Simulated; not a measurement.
The end point of a relaxation of CdTe. Calculation: PBE (plane waves to 420 eV, PAW, scalar-relativistic).

```
CELL_PARAMETERS angstrom
      0.00000     3.06305     3.06305
      3.06305     0.00000     3.06305
      3.06305     3.06305     0.00000
ATOMIC_POSITIONS crystal
  Cd 0.00000 0.00000 0.00000
  Te 0.50000 0.50000 0.50000
```

Task: Determine the symmetry and give the standard cell with its independent sites.

Result: Space group Fm-3m (No. 225); a = b = c = 6.126 Å, α = β = γ = 90.00°

```json
[
 {"atom": "Cd", "site": "4a", "symmetry": "m-3m", "x": "0.0000", "y": "0.0000", "z": "0.0000"},
 {"atom": "Te", "site": "4b", "symmetry": "m-3m", "x": "0.5000", "y": "0.5000", "z": "0.5000"}
]
```

This is the rock salt type.

Task: Give the shortest distances between elements (the closest pairs, up to four, under 3.6 Å).

Result: Cd–Te 3.06 Å.

The volume per atom is 28.74 Å³, the band gap is zero (metallic) and the density of states at the Fermi level is about 0.50 states/eV/atom (0.05 eV Fermi–Dirac broadening, 13×13×13 k-mesh).

No spin polarisation in the result.

The run could not lose the symmetry of its start.

The first start was generated by placing the elements on the sites of a structure type. A measured structure of CdTe has the same space group, Fm-3m (No. 225); the sites were not compared with it. Rock salt is a high-pressure form of CdTe, relaxed here at zero pressure; the stable form at ambient pressure is zinc blende (space group No. 216), a semiconductor.
